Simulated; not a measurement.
Input file for the program:

Input:
```yaml
crystal:
  lattice:
    - [-1.5245450748, 1.5245450748, 4.9054189769]
    - [1.5245450748, -1.5245450748, 4.9054189769]
    - [1.5245450748, 1.5245450748, -4.9054189769]
  atoms:
    - { symbol: Ti, position: [0.6615841745, 0.6615841745, 0.0] }
    - { symbol: Ti, position: [0.3384158255, 0.3384158255, 0.0] }
    - { symbol: Rh, position: [0.0, 0.0, 0.0] }
kpoints:
  mp_grid: { grid: [19, 19, 19] }
hamiltonian:
  xc: r2scan
  pseudopotentials: { kind: paw }
scf:
  occupations: { method: gaussian, width: 0.1 }
relax:
  f_tol: 0.01
  max_steps: 60
  cell: { stress_tol: 0.015 }
output: { eigenvalues: true }
```

Output (shortened):

```
basis.fft_grid_basis auto: the FFT boxes are laid along the combinations [[1, 0, 1], [0, 1, 1], [0, 0, 1]] of the cell's own vectors, 3.049, 3.049 and 5.358 Å …
Pseudopotential: Ti, paw, valence charge 12
Pseudopotential: Rh, paw, valence charge 17
Functional definition: r2SCAN
Crystal: 3 atoms, lattice volume = 45.605 Å³
Basis set: ecut = 500 eV, 1173 PW (Γ), FFT grids on a1+a3, a2+a3, a3, exchange–correlation on 96×96×160 points (64 copies of the dense FFT grid, shifted against one another)
Bands: 25, of which v1, the nominal top of the filled ones, is band 21 counted from 1 (20 counted from 0)
Symmetry: 16 space group operations
Space group: I4/mmm (ITA 139), of the structure as read, at distance tolerance 3.6e-5 Å
k-points: 550 of 6859
SCF iter   1: F=—  HF=-11426.044219 eV  |F-HF|=—  |Δ(HF+E_count)|=         —  Δρ=2.55e-2  dr2=5.51e-1  dr2_τ=4.09e-2  ethr=1.77e-3  ⟨swp⟩=3.2  Hψ=45939  notcnv=0
preconditioner: auto → Kerker (q_TF=auto, 2.680 Å⁻¹)
SCF iter   2: F=—  HF=-11426.052675 eV  |F-HF|=—  |Δ(HF+E_count)|=   8.46e-3  Δρ=1.47e-2  dr2=8.09e-2  dr2_τ=2.43e-2  ethr=1.34e-3  ⟨swp⟩=2.0  Hψ=20509  notcnv=0  defer=165
SCF iter   3: F=—  HF=-11426.050369 eV  |F-HF|=—  |Δ(HF+E_count)|=   2.31e-3  Δρ=5.57e-3  dr2=1.85e-2  dr2_τ=3.51e-4  ethr=1.97e-4  ⟨swp⟩=2.0  Hψ=19664  notcnv=0  defer=165
SCF iter   4: F=—  HF=-11426.049438 eV  |F-HF|=—  |Δ(HF+E_count)|=   9.32e-4  Δρ=1.82e-3  dr2=2.51e-3  dr2_τ=1.23e-4  ethr=4.52e-5  ⟨swp⟩=2.4  Hψ=17197  notcnv=0  defer=165
SCF iter   5: F=—  HF=-11426.049345 eV  |F-HF|=—  |Δ(HF+E_count)|=   9.25e-5  Δρ=5.52e-4  dr2=3.66e-4  dr2_τ=1.26e-5  ethr=6.13e-6  ⟨swp⟩=2.0  Hψ=18230  notcnv=0  defer=165
SCF iter   6: F=—  HF=-11426.049313 eV  |F-HF|=—  |Δ(HF+E_count)|=   3.17e-5  Δρ=1.11e-4  dr2=8.41e-6  dr2_τ=3.13e-7  ethr=8.92e-7  ⟨swp⟩=2.0  Hψ=17016  notcnv=0  defer=165
SCF iter   7: F=—  HF=-11426.049310 eV  |F-HF|=—  |Δ(HF+E_count)|=   3.00e-6  Δρ=4.73e-5  dr2=1.48e-6  dr2_τ=6.73e-8  ethr=2.05e-8  ⟨swp⟩=2.0  Hψ=18587  notcnv=0  defer=165
SCF iter   8: F=-11426.049310 eV  HF=-11426.049310 eV  |F-HF|=2.43e-8  |Δ(HF+E_count)|=   1.65e-8  Δρ=1.15e-5  dr2=7.77e-8  dr2_τ=2.28e-9  ethr=2.44e-10  ⟨swp⟩=4.2  Hψ=53083  notcnv=0
the search or the solves at the SCF's close seem to have found levels that the self-consistency loop had missed (the run counts 4) …
SCF 1 converged in 8 iterations: F = -11426.049310 eV  dr2 = 7.77e-8
relax step   1: F+E_penalty+E_count = -11426.04931028 eV  Δ(F+E_penalty+E_count) = +0.000e0 eV  max|allowed force component| = 1.589e-3 eV/Å  Δτ_max = 0.0000 Å  P = +0.016 GPa  Ω = 45.605 Å³  (8 SCF iters, dr2 threshold 1.00e-7 eV, accepted)
Crystal: 3 atoms, lattice volume = 45.614 Å³
iter 1 solved again at ethr=2.05e-8 eV; its pass at ethr=3.10e-3 eV (dr2=8.40e-6 eV) is discarded
SCF iter   1: F=—  HF=-11426.049294 eV  |F-HF|=—  |Δ(HF+E_count)|=         —  Δρ=9.75e-5  dr2=7.93e-6  dr2_τ=1.45e-5  ethr=2.05e-8  ⟨swp⟩=2.0  Hψ=73489  notcnv=0
preconditioner: auto → Kerker (q_TF=auto, 2.680 Å⁻¹)
SCF iter   2: F=—  HF=-11426.049308 eV  |F-HF|=—  |Δ(HF+E_count)|=   1.39e-5  Δρ=5.87e-5  dr2=1.45e-6  dr2_τ=3.37e-7  ethr=1.94e-8  ⟨swp⟩=2.2  Hψ=22839  notcnv=0
SCF iter   3: F=—  HF=-11426.049306 eV  |F-HF|=—  |Δ(HF+E_count)|=   1.48e-6  Δρ=2.84e-5  dr2=4.22e-7  dr2_τ=1.36e-8  ethr=3.53e-9  ⟨swp⟩=2.0  Hψ=15434  notcnv=0
SCF iter   4: F=—  HF=-11426.049306 eV  |F-HF|=—  |Δ(HF+E_count)|=   6.79e-9  Δρ=7.19e-6  dr2=4.11e-8  dr2_τ=3.07e-9  ethr=1.03e-9  ⟨swp⟩=2.0  Hψ=17520  notcnv=0
SCF iter   5: F=—  HF=-11426.049306 eV  |F-HF|=—  |Δ(HF+E_count)|=   5.82e-9  Δρ=3.20e-6  dr2=5.76e-9  dr2_τ=2.73e-10  ethr=1.00e-10  ⟨swp⟩=2.1  Hψ=18331  notcnv=0
SCF iter   6: F=-11426.049306 eV  HF=-11426.049306 eV  |F-HF|=1.44e-10  |Δ(HF+E_count)|=  6.00e-11  Δρ=1.35e-6  dr2=7.92e-10  dr2_τ=4.79e-11  ethr=5.29e-12  ⟨swp⟩=4.0  Hψ=41400  notcnv=0
SCF 2 converged in 6 iterations: F = -11426.049306 eV  dr2 = 7.92e-10
relax step   2: F+E_penalty+E_count = -11426.04930632 eV  Δ(F+E_penalty+E_count) = +3.962e-6 eV  max|allowed force component| = 2.718e-3 eV/Å  Δτ_max = 0.0002 Å  P = -0.019 GPa  Ω = 45.614 Å³  energy of the carried Pulay correction = -3.673e-6 eV  (6 SCF …
Crystal: 3 atoms, lattice volume = 45.609 Å³
iter 1 solved again at ethr=7.92e-9 eV; its pass at ethr=3.10e-3 eV (dr2=3.25e-6 eV) is discarded
SCF iter   1: F=—  HF=-11426.049306 eV  |F-HF|=—  |Δ(HF+E_count)|=         —  Δρ=5.73e-5  dr2=3.07e-6  dr2_τ=4.61e-6  ethr=7.92e-9  ⟨swp⟩=2.0  Hψ=73490  notcnv=0
preconditioner: auto → Kerker (q_TF=auto, 2.680 Å⁻¹)
SCF iter   2: F=—  HF=-11426.049310 eV  |F-HF|=—  |Δ(HF+E_count)|=   3.81e-6  Δρ=3.54e-5  dr2=5.19e-7  dr2_τ=1.35e-7  ethr=7.50e-9  ⟨swp⟩=2.3  Hψ=21487  notcnv=0
SCF iter   3: F=—  HF=-11426.049310 eV  |F-HF|=—  |Δ(HF+E_count)|=   2.74e-8  Δρ=1.57e-5  dr2=1.47e-7  dr2_τ=4.44e-9  ethr=1.27e-9  ⟨swp⟩=2.1  Hψ=16743  notcnv=0
SCF iter   4: F=—  HF=-11426.049310 eV  |F-HF|=—  |Δ(HF+E_count)|=   1.53e-9  Δρ=4.05e-6  dr2=1.19e-8  dr2_τ=1.02e-9  ethr=3.57e-10  ⟨swp⟩=2.0  Hψ=17917  notcnv=0
SCF iter   5: F=—  HF=-11426.049310 eV  |F-HF|=—  |Δ(HF+E_count)|=   2.30e-9  Δρ=1.71e-6  dr2=1.99e-9  dr2_τ=8.49e-11  ethr=2.90e-11  ⟨swp⟩=2.0  Hψ=18399  notcnv=0
SCF iter   6: F=—  HF=-11426.049310 eV  |F-HF|=—  |Δ(HF+E_count)|=  4.37e-11  Δρ=7.80e-7  dr2=2.61e-10  dr2_τ=1.83e-11  ethr=4.85e-12  ⟨swp⟩=2.0  Hψ=16290  notcnv=0
SCF iter   7: F=—  HF=-11426.049310 eV  |F-HF|=—  |Δ(HF+E_count)|=  3.46e-11  Δρ=1.84e-7  dr2=1.42e-11  dr2_τ=5.22e-13  ethr=1.00e-12  ⟨swp⟩=2.0  Hψ=16082  notcnv=0
SCF iter   8: F=-11426.049310 eV  HF=-11426.049310 eV  |F-HF|=3.64e-12  |Δ(HF+E_count)|=    0.00e0  Δρ=4.34e-8  dr2=9.66e-13  dr2_τ=3.51e-14  ethr=1.00e-12  ⟨swp⟩=5.0  Hψ=53434  notcnv=0
SCF 3 converged in 8 iterations: F = -11426.049310 eV  dr2 = 9.66e-13
relax step   3: F+E_penalty+E_count = -11426.04930999 eV  Δ(F+E_penalty+E_count) = +2.911e-7 eV  max|allowed force component| = 4.691e-5 eV/Å  Δτ_max = 0.0001 Å  P =  0.000 GPa  Ω = 45.609 Å³  energy of the carried Pulay correction = -1.645e-6 eV  (8 SCF iters, accepted)
Crystal: 3 atoms, lattice volume = 45.609 Å³
iter 1 solved again at ethr=8.92e-9 eV; its pass at ethr=3.10e-3 eV (dr2=3.66e-6 eV) is discarded
SCF iter   1: F=—  HF=-11426.049311 eV  |F-HF|=—  |Δ(HF+E_count)|=         —  Δρ=5.42e-7  dr2=2.83e-11  dr2_τ=1.32e-10  ethr=8.92e-9  ⟨swp⟩=3.6  Hψ=91581  notcnv=0
preconditioner: auto → Kerker (q_TF=auto, 2.680 Å⁻¹)
SCF iter   2: F=—  HF=-11426.049311 eV  |F-HF|=—  |Δ(HF+E_count)|=   1.15e-8  Δρ=2.89e-7  dr2=1.79e-11  dr2_τ=1.44e-11  ethr=1.00e-12  ⟨swp⟩=2.8  Hψ=29693  notcnv=0
SCF iter   3: F=—  HF=-11426.049311 eV  |F-HF|=—  |Δ(HF+E_count)|=  5.46e-12  Δρ=1.69e-7  dr2=2.42e-12  dr2_τ=3.13e-12  ethr=1.00e-12  ⟨swp⟩=4.0  Hψ=57152  notcnv=0
SCF iter   4: F=-11426.049311 eV  HF=-11426.049311 eV  |F-HF|=7.28e-12  |Δ(HF+E_count)|=  1.82e-12  Δρ=8.14e-8  dr2=5.09e-13  dr2_τ=5.88e-13  ethr=1.00e-12  ⟨swp⟩=4.0  Hψ=49785  notcnv=0
SCF 4 converged in 4 iterations: F = -11426.049311 eV  dr2 = 5.09e-13
relax step   4: F+E_penalty+E_count = -11426.04931132 eV  Δ(F+E_penalty+E_count) = -1.339e-6 eV  max|allowed force component| = 4.794e-5 eV/Å  Δτ_max = 0.0000 Å  P =  0.000 GPa  Ω = 45.609 Å³  stress off target by 1.03e-3 GPa  SCF on the basis re-selected at …
basis re-selected at this cell: Δ(F+E_penalty+E_count) = -1.339e-6 eV, ΔP = +0.000 GPa vs the last step
the relaxation is at rest under the 16 symmetry operations that the run kept from its start: a minimum is not shown …
SCF converged after 4 iterations
Stability not checked: this state was not tested for a lower state beside it, because too few of the mixer's solves of this state at the end of the SCF gave a …
Free energy (F): -11426.049311 eV
Harris-Foulkes:  -11426.049311 eV  (|F-HF|=7.28e-12)
Internal energy: -11426.043544 eV  (E = F + TS)
E sigma→0 (E₀):  -11426.046428 eV
Entropy (-TS):   -0.005767 eV (-1.922 meV/atom)
Fermi energy:    17.038387 eV
--- Per-component energies (eV) ---
  E_band       = -449.522763
  E_kinetic    = 1120.695014
  E_local      = -3326.505252  (includes V_loc(G=0)·N_el)
  E_nonlocal   = 368.094759
  E_hartree    = 1282.742699
  E_xc         = -404.395312
  E_vxc        = -582.780459  (∫ρ·V_xc dr)
  E_paw        = -5717.318442  (= ΣΔE_a)
  E_vpaw       = -634.491494  (= ΣTr[D̂ρ^β])
  E_aug_tail   = 0.000782  (compensation charges beyond the density's cutoff)
  E_vtau       = 39.978504  (kinetic-family band-sum trace: ∫τ·v_τ [+ j·A + Jᵃ·Aᵃ] dr)
  E_ewald      = -4748.480919
  E_core_change = -0.876874  (= ΣΔE_core)
  E_smearing   = -0.005767  (= −TS)
  E_closure    =  0.000000  (closes the sum)
  Σ components = -11426.049311   (vs F -11426.049311, Δ=0.00e0)
  [band-id]    e_kinetic+e_local+e_nonlocal+2·e_hartree+e_vxc+e_vpaw+e_augmentation_tail+e_vtau = -449.522747   (vs E_band -449.522763, Δ=1.63e-5)
--- Forces (eV/Å), atoms counted from 1 ---
  atom   1  Ti     0.00000000     0.00000000    -0.00004794
  atom   2  Ti     0.00000000     0.00000000     0.00004794
  atom   3  Rh     0.00000000     0.00000000     0.00000000
  max |Σ_I F_I| component: 0.0 eV/Å
--- Stress (GPa, compression-positive) ---
        0.000507       0.000000       0.000000
        0.000000       0.000507       0.000000
        0.000000       0.000000      -0.001031
  P = ⅓ Tr σ =  0.0000 GPa ( 0.000 kbar)
--- Band table (eV; the first three rows and the last of 550) ---
  k-point 0: bands = ["-64.1053", "-42.1481", "-41.9958", "-31.2350", "-31.1256", "-31.1256", "-17.5210", "-17.2696", "-17.2696", "-17.0682", "-17.0243", "-17.0243", "9.7255", "12.3727", "12.3974", "14.4224", "14.5905", "14.5905", "15.1359", "15.4295", …
  k-point 1: bands = ["-64.1049", "-42.1449", "-41.9964", "-31.2347", "-31.1285", "-31.1284", "-17.5187", "-17.2774", "-17.2773", "-17.0613", "-17.0356", "-17.0283", "9.8440", "12.4258", "12.4614", "14.2493", "14.4774", "14.8268", "15.0615", "15.5467", …
  k-point 2: bands = ["-64.1036", "-42.1356", "-41.9980", "-31.2337", "-31.1370", "-31.1365", "-17.5131", "-17.3000", "-17.2956", "-17.0669", "-17.0455", "-17.0399", "10.1897", "12.5844", "12.6465", "14.0452", "14.2499", "14.8399", "15.1893", "15.7742", …
  k-point 549: bands = ["-64.1051", "-42.1412", "-42.0018", "-31.2336", "-31.1288", "-31.1253", "-17.4278", "-17.2872", "-17.2678", "-17.1580", "-17.0281", "-17.0245", "11.0787", "12.1096", "12.1806", "12.5062", "14.5077", "14.5168", "15.1271", "16.4799", …
--- Relaxed structure (3 steps of the walk, 2 accepted, 1 SCFs on fresh bases) ---
  F+E_penalty+E_count = -11426.04931132 eV   max|allowed force component| = 4.794e-5 eV/Å   (the final SCF, on the basis selected at the relaxed cell)
  cell:  # Å, volume = 45.6095 Å³
    - [-1.5247149068197312, 1.5247149068197312, 4.904758914457433]
    - [1.5247149068197312, -1.5247149068197312, 4.904758914457433]
    - [1.5247149068197312, 1.5247149068197312, -4.904758914457433]
  atoms:
    - { symbol: Ti, position: [0.6615774719639044, 0.6615774719639044, 0.0] }
    - { symbol: Ti, position: [0.3384225280360956, 0.3384225280360956, 0.0] }
    - { symbol: Rh, position: [0.0, 0.0, 0.0] }
```

Cost: around 2.8 core-minutes (rough) on shared cores.

The first step of the workflow began from a Materials Project structure, measured or hypothetical; the Crystallography Open Database copy checked does not list it. Whether it is the stable phase at ambient conditions was not checked. The cell was relaxed with r²SCAN under the symmetry of its start; its stability against distortions is not shown here. No spin polarisation was allowed. Scalar-relativistic: spin–orbit coupling is off unless named, which matters more the heavier the elements.

Potentials: the later of the program's two PAW sets.

The program is a plane-wave DFT code.
